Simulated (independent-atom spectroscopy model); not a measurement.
## Angle-resolved photoemission from 1.1 nm ZnSe on SrTiO₃

Model calculation of the angle-resolved photoelectron peak ratio of a uniform film on a substrate, with effective attenuation lengths from TPP-2M inelastic mean free paths (nominal band gaps) corrected for elastic scattering by the single-scattering albedo, Dirac-Hartree-Slater cross sections, magic-angle geometry in the dipole approximation. Angles are from the surface normal. Film ZnSe (5.13 g/cm³) on SrTiO₃ (5.12 g/cm³), photon energy 1486.7 eV, peaks Zn 2p3/2 (film) and O 1s (substrate).

Attenuation lengths: 0.887 nm for the film peak in the film, 1.57 nm for the substrate peak in the film and 1.58 nm in the substrate.

The ratio is R = R∞·[1 − exp(−d/(L_f cos θ))]/exp(−d/(L_s cos θ)), with L_f and L_s the first two lengths and R∞ = 1.544 the ratio of the bulk signals, which holds the third.

```tsv
emission angle (°)	film/substrate ratio
0	2.22
10	2.26
20	2.39
30	2.65
40	3.10
45	3.45
50	3.94
55	4.65
```
